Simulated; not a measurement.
NbC (rock salt)

```xyz
2
Lattice="0.0000 2.2409 2.2409 2.2409 0.0000 2.2409 2.2409 2.2409 0.0000" Properties=species:S:1:pos:R:3 pbc="T T T"
C      0.0000     0.0000     0.0000
Nb     2.2409     2.2409     2.2409
```

The slice is a {100} plane (indices of the conventional cell) through the point (0.000, 0.000, 0.000) (fractional), spanned by u = [100] and v = [0 1 -1] in vectors of this cell: u (3.17 Å) and v (3.17 Å, at 90° to u). It covers one period; positions are fractions (u, v).

The numbers are results of r2SCAN (plane waves to 500 eV, PAW, scalar-relativistic), not measurements. k mesh 18×18×18. Near the nuclei the fields are pseudised (PAW); where an atom keeps semicore shells as valence, they peak there. NbC is run without spin polarisation. NbC was relaxed with its symmetry unable to fall.

Three fields on this plane, each scaled to ten steps between its own extremes (0 low, 9 high; the total valence density on a logarithmic scale, the potential cut 8 eV below its top; x marks points blanked near nuclei; v = 0 in the bottom row):

Map A
```
|xxxxxxx79999999997xxxxxx|
|xxxxxxx78877777887xxxxxx|
|xxxxxxx66544344566xxxxxx|
|xxxxxx5431000001345xxxxx|
|xxxxx431000000000134xxxx|
|xxxx53000xxxxxxx00035xxx|
|87764100xxxxxxxxx0014677|
|9986300xxxxxxxxxxx003689|
|998510xxxxxxxxxxxxx01589|
|997400xxxxxxxxxxxxx00479|
|997400xxxxxxxxxxxxx00479|
|997300xxxxxxxxxxxxx00379|
|997400xxxxxxxxxxxxx00479|
|997400xxxxxxxxxxxxx00479|
|998510xxxxxxxxxxxxx01589|
|9986300xxxxxxxxxxx003689|
|87764100xxxxxxxxx0014677|
|xxxx53000xxxxxxx00035xxx|
|xxxxx431000000000134xxxx|
|xxxxxx5431000001345xxxxx|
|xxxxxxx66544344566xxxxxx|
|xxxxxxx78877777887xxxxxx|
|xxxxxxx79999999997xxxxxx|
|xxxxxxx79999999997xxxxxx|
```

Map B
```
|xxxxxxx97531113579xxxxxx|
|xxxxxxx86310001368xxxxxx|
|xxxxxxx63100000136xxxxxx|
|xxxxxx6310000000136xxxxx|
|xxxxx631112343211136xxxx|
|xxxx63112xxxxxxx21136xxx|
|99863113xxxxxxxxx3113689|
|8763112xxxxxxxxxxx211367|
|553101xxxxxxxxxxxxx10135|
|331002xxxxxxxxxxxxx20013|
|210003xxxxxxxxxxxxx30001|
|110004xxxxxxxxxxxxx40001|
|210003xxxxxxxxxxxxx30001|
|331002xxxxxxxxxxxxx20013|
|553101xxxxxxxxxxxxx10135|
|8763112xxxxxxxxxxx211367|
|99863113xxxxxxxxx3113689|
|xxxx63112xxxxxxx21136xxx|
|xxxxx631112343211136xxxx|
|xxxxxx6310000000136xxxxx|
|xxxxxxx63100000136xxxxxx|
|xxxxxxx86310001368xxxxxx|
|xxxxxxx97531113579xxxxxx|
|xxxxxxx98532123589xxxxxx|
```

Map C
```
|xxxxxxx64210001246xxxxxx|
|xxxxxxx64210001246xxxxxx|
|xxxxxxx54322222345xxxxxx|
|xxxxxx6544455544456xxxxx|
|xxxxx766678999876667xxxx|
|xxxx66679xxxxxxx97666xxx|
|66655679xxxxxxxxx9765566|
|4444469xxxxxxxxxxx964444|
|222347xxxxxxxxxxxxx74322|
|111248xxxxxxxxxxxxx84211|
|000259xxxxxxxxxxxxx95200|
|000259xxxxxxxxxxxxx95200|
|000259xxxxxxxxxxxxx95200|
|111248xxxxxxxxxxxxx84211|
|222347xxxxxxxxxxxxx74322|
|4444469xxxxxxxxxxx964444|
|66655679xxxxxxxxx9765566|
|xxxx66679xxxxxxx97666xxx|
|xxxxx766678999876667xxxx|
|xxxxxx6544455544456xxxxx|
|xxxxxxx54322222345xxxxxx|
|xxxxxxx64210001246xxxxxx|
|xxxxxxx64210001246xxxxxx|
|xxxxxxx64210001246xxxxxx|
```

### Question
Assign the maps to these fields: electron localisation function (ELF); valence electron density; electrostatic potential energy of an electron, from the cell's mean.

### Answer
A is the electrostatic potential energy of an electron, from the cell's mean; B is the electron localisation function (ELF); C is the valence electron density.
